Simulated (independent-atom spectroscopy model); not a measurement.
Calculated thin-foil intensities (RBEB ionisation, xraylib yields and rates) for an ideal detector. Only a fixed set of main lines is modelled (Kα, Kβ; from Sc Lℓ, Lη, Lα, Lβ1-4,6,15, Lγ1-3; from Gd Mα and Mβ, which are rough), and Siegbahn partners within 80 eV are merged at their weighted mean. Lines under 0.5 % are left out. Conditions: 300 keV beam, spectrum up to 20 keV.

**Question.** Which composition gives this spectrum?

```
energy (keV)  relative intensity
       1.773                34.0
       1.834                10.7
       1.909               100.0
       1.977                30.5
       7.387                0.99
       7.822                 3.2
       8.391                21.1
       8.904                65.9
       9.336                0.72
       9.525                 1.4
       9.672                 9.5
       9.819                 1.8
       9.960                 3.7
      10.176                 3.9
      10.217                0.76
      10.354                26.8
      10.511                 4.8
      10.596                11.9
      11.285                 1.8
      11.646                0.82
      12.096                 5.1
      12.466                 2.2
```

In this model the signal per atom, relative to the largest, is 1.00 for the peak at 1.773, 0.981 for the peak at 1.909.

A. Os₃W
B. OsW₂
C. Os₂W
D. Os₃W₂

**Answer.** A. Assignments: 1.773 W Mα1,2, 1.834 W Mβ, 1.909 Os Mα1,2, 1.977 Os Mβ, 7.387 W Lℓ, 7.822 Os Lℓ, 8.391 W Lα1,2, 8.904 Os Lα1,2, 9.336 Os Lη, 9.525 W Lβ4, 9.672 W Lβ1, 9.819 W Lβ3, 9.960 W Lβ2,15, 10.176 Os Lβ4, 10.217 Os Lβ6, 10.354 Os Lβ1, 10.511 Os Lβ3, 10.596 Os Lβ2,15, 11.285 W Lγ1, 11.646 W Lγ2,3, 12.096 Os Lγ1, 12.466 Os Lγ2,3. Intensity over signal per atom gives W 34.0/1.00 ≈ 34, Os 100.0/0.981 ≈ 100, in the ratio 1 : 3.
